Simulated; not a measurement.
AlPt₃N (anti-perovskite, Pm-3m) at seven volumes, PBEsol in a plane-wave PAW code, scaled uniformly. One row is withheld.

```json
[
 {"V (Å³/atom)": "12.859", "P (GPa)": "?"},
 {"V (Å³/atom)": "13.283", "P (GPa)": "15.88"},
 {"V (Å³/atom)": "13.707", "P (GPa)": "7.24"},
 {"V (Å³/atom)": "14.131", "P (GPa)": "0.00"},
 {"V (Å³/atom)": "14.555", "P (GPa)": "-6.06"},
 {"V (Å³/atom)": "14.979", "P (GPa)": "-11.11"},
 {"V (Å³/atom)": "15.403", "P (GPa)": "-15.32"}
]
```

Q: Fit the shown pressures and predict the withheld one.

A: Third-order Birch–Murnaghan: P = (3/2)B₀(x^(7/2) − x^(5/2))[1 + (3/4)(B′ − 4)(x − 1)] with x = (V₀/V)^(2/3). Least squares on the six rows gives V₀ = 14.131 Å³/atom, B₀ = 220.1 GPa, B′ = 4.97. At V = 12.859, x = 1.0649 and P = 26.26 GPa. The run itself gave 26.19 GPa.

The start of the workflow was typed in or built on a structure type; neither database checked (COD, Materials Project) lists it. Its standing as an ambient phase is unchecked. The cell was relaxed with PBEsol under the symmetry of its start. At this level the phase is dynamically unstable (imaginary phonons). The run is not spin-polarised. The volume moved by 18 % from the start of the relaxation. Its formation energy is positive at this level, so the cell may be metastable or incomplete. Scalar-relativistic: spin–orbit coupling is off unless named, which matters more the heavier the elements.

Potentials: the earlier of the program's two PAW sets. The files were generated under PBE; for other functionals the program regenerates the frozen cores, and for LDA and PBEsol the local potential too.
